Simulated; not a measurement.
InP in space group Pm-3n (No. 223; In on 6c, P on 6d) at seven volumes, r²SCAN in a plane-wave PAW code, scaled uniformly. One row is withheld.

| V (Å³/atom) | P (GPa) | gap on the k-mesh (eV) |
|---|---|---|
| 29.165 | 6.14 | 1.49 |
| 30.126 | 3.74 | 1.40 |
| 31.088 | ? | ? |
| 32.049 | -0.01 | 1.07 |
| 33.010 | -1.46 | 0.90 |
| 33.972 | -2.69 | 0.73 |
| 34.933 | -3.72 | 0.56 |

### Question
Fit the shown pressures and predict the withheld one.

### Answer
P = (3/2)B₀(x^(7/2) − x^(5/2))[1 + (3/4)(B′ − 4)(x − 1)] with x = (V₀/V)^(2/3). Least squares on the six rows gives V₀ = 32.043 Å³/atom, B₀ = 52.5 GPa, B′ = 4.59. At V = 31.088, x = 1.0204 and P = 1.70 GPa. The run itself gave 1.71 GPa.

### Question
Do the same for the gap.

### Answer
A parabola in y = ln(V/V₀) gives E_g = 1.08 + (-5.3)y + (-8)y² eV; at y = -0.0303 that is 1.23 eV. The run gave 1.23 eV.

The start of the workflow was typed in or built on a structure type; neither database checked (COD, Materials Project) lists it. It is not the phase usual at ambient conditions (space group No. 216). Symmetry was held in the r²SCAN relaxation; its stability against distortions is not shown here. The volume moved by 28 % from the start of the relaxation. Spin–orbit coupling is left out wherever it is not named.

Potentials: the later of the program's two PAW sets.
